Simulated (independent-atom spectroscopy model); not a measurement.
X-ray reflectivity of ZnO / MgO

Calculated: specular X-ray reflectivity by Parratt recursion with Névot-Croce roughness and Henke factors; no beam divergence or background; θ is the grazing angle of incidence, not 2θ. Photon energy 10000 eV; layers from the top.

| layer | density (g/cm³) | thickness (nm) | roughness of its top (nm) |
| --- | --- | --- | --- |
| ZnO | 5.03 | 3.22 | 0.74 |
| MgO | 3.58 | substrate | 0.54 |

```
θ (°)  log₁₀ R
  0.1    -0.03
 0.15    -0.06
  0.2    -0.09
 0.25    -0.93
  0.3    -1.41
 0.35    -1.72
  0.4    -1.97
 0.45    -2.18
  0.5    -2.38
 0.55    -2.57
  0.6    -2.75
 0.65    -2.93
  0.7    -3.12
 0.75    -3.31
  0.8    -3.51
 0.85    -3.72
  0.9    -3.94
 0.95    -4.17
    1    -4.42
 1.05    -4.67
  1.1    -4.93
 1.15    -5.18
  1.2    -5.39
 1.25    -5.54
  1.3    -5.63
 1.35    -5.68
  1.4    -5.73
 1.45    -5.78
  1.5    -5.84
 1.55    -5.92
  1.6    -6.01
 1.65    -6.13
  1.7    -6.26
 1.75    -6.41
  1.8    -6.58
 1.85    -6.76
  1.9    -6.97
 1.95    -7.20
    2    -7.46
 2.05    -7.75
  2.1    -8.07
 2.15    -8.45
  2.2    -8.86
```

The reflectivity stays below one half from 0.25° on. Away from its ends the grid shows no minima deeper than 0.02 in log₁₀ R, and log₁₀ R is -8.9 at 2.2°.
